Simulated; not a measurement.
OsN3:
```
OsN3
1.0
    3.78858     0.00000     0.00000
    0.00000     3.78858     0.00000
    0.00000     0.00000     3.78858
Os N
1 3
Direct
  0.00000   0.00000   0.00000
  0.00000   0.50000   0.00000
  0.50000   0.00000   0.00000
  0.00000   0.00000   0.50000
```

Relaxed with PBEsol. Special points in fractions of this cell's reciprocal vectors: Γ (0.000, 0.000, 0.000); X (0.000, 0.500, 0.000); M (0.500, 0.500, 0.000); R (0.500, 0.500, 0.500).

List the band energies nearest the Fermi level at these points for the unnamed program at the PBEsol level (PAW).

In eV from the Fermi level; about four levels below and three above (degenerate sets whole), none deeper than 8.9 eV; … stands for higher levels left out; points with the same levels are listed once.

```
k                                  below           above
---  -----------------------------------  --------------
Γ ↑  -0.70 -0.70 -0.70 -0.24 -0.24 -0.24               …
X ↑              -2.32 -1.20 -0.36 -0.36  2.62 2.62 3.01
M ↑        -5.00 -5.00 -2.21 -1.69 -1.69  0.94 2.64 2.64
R ↑              -7.75 -6.78 -6.78 -6.78  0.96 0.96 0.96
Γ ↓  -0.80 -0.80 -0.80 -0.32 -0.32 -0.32               …
X ↓              -2.41 -1.29 -0.45 -0.45  2.55 2.55 2.99
M ↓        -5.03 -5.03 -2.25 -1.78 -1.78  0.82 2.57 2.57
R ↓              -7.77 -6.82 -6.82 -6.82  0.84 0.84 0.84
```

Space group Pm-3m (ReO3 type). The start of the workflow was typed in or built on a structure type; neither database checked (COD, Materials Project) lists it. Its standing as an ambient phase is unchecked. Symmetry was held in the PBEsol relaxation; whether a distortion lowers the energy is not shown. The run is spin-polarised and keeps a small net moment of about 0.15 μB per cell, mostly on N, which splits the ↑ and ↓ levels; it is not proven to be the lowest magnetic state. Only this one four-atom cell was run, so no magnetic order that needs a larger cell was within reach. Its formation energy is positive at this level, so the cell may be metastable or incomplete. Scalar-relativistic: spin–orbit coupling is off unless named, which matters more the heavier the elements.

Potentials: the earlier of the program's two PAW sets. The files were generated under PBE; for other functionals the program regenerates the frozen cores, and for LDA and PBEsol the local potential too.
